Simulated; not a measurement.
ZnO:
```cif
data_OZn
_chemical_formula_sum 'Zn1 O1'
_space_group_name_H-M_alt 'P 1'
_space_group_IT_number 1
_cell_length_a 3.01787
_cell_length_b 3.01787
_cell_length_c 3.01787
_cell_angle_alpha 60.000
_cell_angle_beta 60.000
_cell_angle_gamma 60.000
loop_
_space_group_symop_operation_xyz
  'x, y, z'
loop_
_atom_site_label
_atom_site_type_symbol
_atom_site_fract_x
_atom_site_fract_y
_atom_site_fract_z
_atom_site_occupancy
Zn1 Zn 0.50000 0.50000 0.50000 1
O1 O 0.00000 0.00000 0.00000 1
```

Relaxed with r²SCAN. Independent-particle spectrum: no excitons, no local fields, no scissors shift; 0.1 eV broadening; ε₁ of the summed bands alone.

Problem. Tabulate the dielectric function from r²SCAN in a plane-wave PAW code.

Solution. 

```csv
E (eV),ε₁ xx,ε₂ xx
0.0,4.47,0.00
0.3,4.48,0.00
0.6,4.50,0.00
0.9,4.53,0.00
1.2,4.58,0.00
1.5,4.64,0.00
1.8,4.74,0.00
2.1,4.86,0.00
2.4,5.03,0.00
2.7,5.29,0.00
3.0,5.91,0.18
3.3,5.97,0.94
3.6,5.83,1.32
3.9,5.70,1.60
4.2,5.59,1.84
4.5,5.48,2.06
4.8,5.37,2.25
5.1,5.29,2.42
5.4,5.24,2.60
5.7,5.25,2.82
6.0,5.41,3.24
6.3,4.57,4.39
6.6,3.71,3.85
6.9,3.52,3.40
7.2,3.63,3.06
7.5,4.03,2.84
7.8,5.17,2.85
8.1,5.95,6.89
8.4,1.48,6.71
8.7,0.48,4.92
9.0,0.48,3.58
9.3,0.96,2.66
9.6,1.60,2.54
9.9,1.93,2.71
10.2,2.13,2.77
10.5,2.14,3.23
10.8,1.70,3.42
11.1,1.29,3.15
11.4,1.14,2.68
11.7,1.43,2.28
12.0,1.87,2.19
```

Problem. From ε at 4.5 eV (xx: 5.48 + 2.06i), find n, k, the normal reflectivity and the absorption coefficient.

Solution. n = 2.38, k = 0.433, R = 18 %, α = 2kE/ħc = 200000 cm⁻¹.

With all bands, ε∞ without local fields is 4.69.

Space group Fm-3m (rock salt). This is a known high-pressure phase of the composition, computed here at zero pressure and temperature. The r²SCAN relaxation kept the symmetry of its start; its stability against distortions is not shown here.

Potentials: the earlier of the program's two PAW sets.
